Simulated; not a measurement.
An input:

Input:
```yaml
crystal:
  lattice:
    - [4.9273563967, 0.0, 0.0]
    - [-2.4636781983, 4.267215813, 0.0]
    - [0.0, 0.0, 3.9006310971]
  atoms:
    - { symbol: Eu, position: [0.0, 0.0, 0.0] }
    - { symbol: Ni, position: [0.0, 0.5, 0.5] }
    - { symbol: Ni, position: [0.5, 0.0, 0.5] }
    - { symbol: Ni, position: [0.5, 0.5, 0.5] }
    - { symbol: Ni, position: [0.3333333333, 0.6666666667, 0.0] }
    - { symbol: Ni, position: [0.6666666667, 0.3333333333, 0.0] }
kpoints:
  mp_grid: { grid: [10, 10, 11] }
hamiltonian:
  xc: r2scan
  pseudopotentials: { kind: paw }
magnetization: { spin_polarized: true }
scf:
  occupations: { method: gaussian, width: 0.1 }
relax:
  f_tol: 0.01
  max_steps: 60
  cell: { stress_tol: 0.015 }
output: { eigenvalues: true, populations: true }
```

**Question.** How many symmetry operations and irreducible k-points will the run report?

**Answer.** 24 operations, 84 of 1100 k-points.

**Question.** With a cutoff of 500 eV, how many plane waves at Γ?

**Answer.** 2061.

It took roughly 13 core-minutes on shared server cores.

Space group P6/mmm. The workflow started from a Materials Project entry (that database holds measured and hypothetical structures alike); the Crystallography Open Database files this formula in space group No. 191, but the cells were not matched. Whether it is the stable phase at ambient conditions was not checked. Symmetry was held in the r²SCAN relaxation; whether a distortion lowers the energy is not shown. The run started spin-polarised, from site moments left out of the input above; the order it ended in is ferrimagnetic (Ni moments opposite to Eu), the lower from 2 collinear starts compared on coarse meshes (ties went to the first, and starts can fall back to one state), not a proven ground state. The 4f shell is in the valence, and the state reached may lie above the lowest one. No Hubbard U is applied. Scalar-relativistic: spin–orbit coupling is off unless named, which matters more the heavier the elements.

Potentials: the later of the program's two PAW sets.

The program is a plane-wave DFT code.
